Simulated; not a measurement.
BN:
```
CELL_PARAMETERS angstrom
      2.48893     0.00000     0.00000
     -1.24447     2.15548     0.00000
      0.00000     0.00000     6.49268
ATOMIC_POSITIONS crystal
  B  0.33333 0.66667 0.25000
  B  0.66667 0.33333 0.75000
  N  0.33333 0.66667 0.75000
  N  0.66667 0.33333 0.25000
```

Cartesian axes are those of the cell as given.

Task: Give the high-frequency dielectric tensor and the Born effective charge tensors of the independent atoms from DFPT, DFT-LDA with PAW potentials.

Result: 
ε∞:
```
4.89  0.00  0.00
0.00  4.89  0.00
0.00  0.00  2.85
```
Z* of atom 1 (B), rows: field, columns: displacement, in e:
```
2.71  0.00  0.00
0.00  2.71  0.00
0.00  0.00  0.80
```
Z* of atom 3 (N), rows: field, columns: displacement, in e:
```
-2.71   0.00   0.00
 0.00  -2.71   0.00
 0.00   0.00  -0.80
```

Born charges measure polarisation by displacement and can exceed static charges by far.

Space group P6_3/mmc. Symmetry was held in the LDA relaxation; phonons on a q-mesh show no instability. A crystal of weakly bound layers computed without a dispersion correction: the cell and the soft elastic constants depend strongly on that.

Potentials: the later of the program's two PAW sets.
